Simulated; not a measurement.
Input:

Input:
```yaml
crystal:
  lattice:
    - [5.1910147233, 0.0, 0.0]
    - [0.0, 5.1910147233, 0.0]
    - [0.0, 0.0, 5.1910147233]
  atoms:
    - { symbol: K, position: [0.0, 0.0, 0.5] }
    - { symbol: K, position: [0.5, 0.0, 0.0] }
    - { symbol: K, position: [0.0, 0.5, 0.0] }
    - { symbol: Br, position: [0.5, 0.5, 0.5] }
    - { symbol: O, position: [0.0, 0.0, 0.0] }
kpoints:
  mp_grid: { grid: [5, 5, 5] }
hamiltonian:
  xc: r2scan
  pseudopotentials: { kind: paw }
scf:
  occupations: { method: fixed }
output:
  optics: { e_range: [0.0, 15.0], de: 0.05, sigma: 0.1, bands: { spectra_wanted_up_to: 12 eV } }
```

Output (shortened):

```
output.optics: the spectra are integrated over the Brillouin zone by k·p interpolation around the k-points, where levels, occupations, output.optics.sigma and …
Pseudopotential: K, paw, valence charge 9
Pseudopotential: Br, paw, valence charge 7
Pseudopotential: O, paw, valence charge 6
Functional definition: r2SCAN
Crystal: 5 atoms, lattice volume = 139.880 Å³
Basis set: ecut = 500 eV, 3575 PW (Γ), exchange–correlation on 160×160×160 points (64 copies of the dense FFT grid, shifted against one another)
Bands: 25, of which v1, the nominal top of the filled ones, is band 20 counted from 1 (19 counted from 0)
Symmetry: 48 space group operations
Space group: Pm-3m (ITA 221), of the structure as read, at distance tolerance 5.2e-5 Å
k-points: 10 of 125
SCF iter   1: F=—  HF=-7993.722260 eV  |F-HF|=—  |Δ(HF+E_count)|=         —  Δρ=6.10e-3  dr2=7.03e-2  dr2_τ=4.90e-2  ethr=1.77e-3  ⟨swp⟩=5.0  Hψ=1008  notcnv=0  defer=23
preconditioner: auto → Resta (q_TF=auto, 2.214 Å⁻¹)
SCF iter   2: F=—  HF=-7993.783315 eV  |F-HF|=—  |Δ(HF+E_count)|=   6.11e-2  Δρ=3.94e-3  dr2=9.72e-3  dr2_τ=3.82e-3  ethr=1.76e-4  ⟨swp⟩=2.2  Hψ=526  notcnv=0  defer=22
SCF iter   3: F=—  HF=-7993.781838 eV  |F-HF|=—  |Δ(HF+E_count)|=   1.48e-3  Δρ=1.31e-3  dr2=2.24e-3  dr2_τ=1.20e-4  ethr=2.43e-5  ⟨swp⟩=2.0  Hψ=425  notcnv=0  defer=27
SCF iter   4: F=—  HF=-7993.781380 eV  |F-HF|=—  |Δ(HF+E_count)|=   4.58e-4  Δρ=4.78e-4  dr2=1.61e-4  dr2_τ=2.45e-5  ethr=5.61e-6  ⟨swp⟩=2.0  Hψ=317  notcnv=0  defer=27
SCF iter   5: F=—  HF=-7993.781377 eV  |F-HF|=—  |Δ(HF+E_count)|=   3.74e-6  Δρ=9.20e-5  dr2=8.23e-6  dr2_τ=4.43e-7  ethr=4.03e-7  ⟨swp⟩=2.0  Hψ=404  notcnv=0  defer=20
SCF iter   6: F=—  HF=-7993.781382 eV  |F-HF|=—  |Δ(HF+E_count)|=   5.47e-6  Δρ=9.39e-6  dr2=2.52e-7  dr2_τ=1.28e-8  ethr=2.06e-8  ⟨swp⟩=2.0  Hψ=405  notcnv=0  defer=11
SCF iter   7: F=—  HF=-7993.781380 eV  |F-HF|=—  |Δ(HF+E_count)|=   1.63e-6  Δρ=1.78e-6  dr2=5.14e-9  dr2_τ=3.39e-10  ethr=6.29e-10  ⟨swp⟩=2.0  Hψ=410  notcnv=0  defer=11
SCF iter   8: F=—  HF=-7993.781380 eV  |F-HF|=—  |Δ(HF+E_count)|=   5.26e-9  Δρ=7.41e-7  dr2=9.02e-10  dr2_τ=5.67e-11  ethr=1.28e-11  ⟨swp⟩=2.0  Hψ=409  notcnv=0  defer=11
SCF iter  10: F=-7993.781380 eV  HF=-7993.781380 eV  |F-HF|=2.73e-12  |Δ(HF+E_count)|=  1.82e-12  Δρ=1.17e-8  dr2=2.04e-13  dr2_τ=2.53e-14  ethr=1.00e-12  ⟨swp⟩=8.7  Hψ=1046  notcnv=0
SCF 1 converged in 10 iterations: F = -7993.781380 eV  dr2 = 2.04e-13
NSCF: frozen V_eff on 10 k-points
Optics k sum: 0 of 10 k-points
Optics k sum: 1 of 10 k-points
Optics k sum: 2 of 10 k-points
Optics k sum: 3 of 10 k-points
Optics k sum: 4 of 10 k-points
Optics k sum: 5 of 10 k-points
Optics k sum: 6 of 10 k-points
Optics k sum: 7 of 10 k-points
Optics k sum: 8 of 10 k-points
Optics k sum: 9 of 10 k-points
Optics k sum: 10 of 10 k-points
Optics k sum: 0 of 10 k-points
Optics k sum: 1 of 10 k-points
Optics k sum: 2 of 10 k-points
Optics k sum: 3 of 10 k-points
Optics k sum: 4 of 10 k-points
Optics k sum: 5 of 10 k-points
Optics k sum: 6 of 10 k-points
Optics k sum: 7 of 10 k-points
Optics k sum: 8 of 10 k-points
Optics k sum: 9 of 10 k-points
Optics k sum: 10 of 10 k-points
NSCF: frozen V_eff on 1 k-points
NSCF: frozen V_eff on 1 k-points
NSCF: frozen V_eff on 1 k-points
output.optics: what the bands over the 57 summed would add to eps1, eps2 and the energy-loss function is held between a lower and an upper bound (10 Lanczos …
SCF converged after 10 iterations
Free energy (F): -7993.781380 eV
Harris-Foulkes:  -7993.781380 eV  (|F-HF|=2.73e-12)
Internal energy: -7993.781380 eV  (E = F + TS)
E sigma→0 (E₀):  -7993.781380 eV
Fermi energy:    4.590605 eV
--- Per-component energies (eV) ---
  E_band       = -349.087700
  E_kinetic    = 1074.412011
  E_local      = -2431.184524  (includes V_loc(G=0)·N_el)
  E_nonlocal   = 155.085319
  E_hartree    = 855.792596
  E_xc         = -728.481657
  E_vxc        = -783.392530  (∫ρ·V_xc dr)
  E_paw        = -4793.254558  (= ΣΔE_a)
  E_vpaw       = -122.374617  (= ΣTr[D̂ρ^β])
  E_aug_tail   = 0.000981  (compensation charges beyond the density's cutoff)
  E_vtau       = 46.780473  (kinetic-family band-sum trace: ∫τ·v_τ [+ j·A + Jᵃ·Aᵃ] dr)
  E_ewald      = -2125.372858
  E_core_change = -0.778690  (= ΣΔE_core)
  E_smearing   =  0.000000  (= −TS)
  E_closure    =  0.000000  (closes the sum)
  Σ components = -7993.781380   (vs F -7993.781380, Δ=0.00e0)
  [band-id]    e_kinetic+e_local+e_nonlocal+2·e_hartree+e_vxc+e_vpaw+e_augmentation_tail+e_vtau = -349.087696   (vs E_band -349.087700, Δ=4.37e-6)
--- Band table (eV; the first three rows and the last of 10) ---
  k-point 0: bands = ["-26.8028", "-26.7072", "-26.7072", "-11.6294", "-11.0348", "-9.7918", "-9.7918", "-9.7918", "-9.6015", "-9.6015", "-9.6015", "-9.1636", "-9.1636", "-9.1636", "0.6874", "0.6874", "0.6874", "4.5906", "4.5906", "4.5906", "5.9552", …
  k-point 1: bands = ["-26.7946", "-26.7149", "-26.7071", "-11.6410", "-11.1639", "-9.7690", "-9.7690", "-9.7241", "-9.6106", "-9.6106", "-9.6063", "-9.1775", "-9.1775", "-9.0280", "0.5178", "0.6670", "0.6670", "4.2792", "4.5496", "4.5496", "6.4397", …
  k-point 2: bands = ["-26.7759", "-26.7328", "-26.7069", "-11.6596", "-11.3328", "-9.7177", "-9.7177", "-9.6517", "-9.6388", "-9.6388", "-9.6141", "-9.2009", "-9.2009", "-8.8091", "0.2734", "0.6344", "0.6344", "3.8577", "4.4873", "4.4873", "7.2878", …
  k-point 9: bands = ["-26.7432", "-26.7341", "-26.7341", "-11.8027", "-11.6183", "-9.8389", "-9.8389", "-9.8252", "-9.4804", "-9.4804", "-9.4728", "-9.0431", "-9.0431", "-8.4734", "0.4572", "0.5056", "0.5056", "3.6859", "3.6859", "3.6892", "8.7842", …
```

Cost: very roughly 90 core-seconds on shared cores.

The workflow started from a Materials Project entry (that database holds measured and hypothetical structures alike); the Crystallography Open Database copy checked does not list it. Its standing as an ambient phase is unchecked. Symmetry was held in the r²SCAN relaxation; its stability against distortions is not shown here. Scalar-relativistic: spin–orbit coupling is off unless named, which matters more the heavier the elements.

Potentials: the later of the program's two PAW sets.

The program is a plane-wave DFT code.
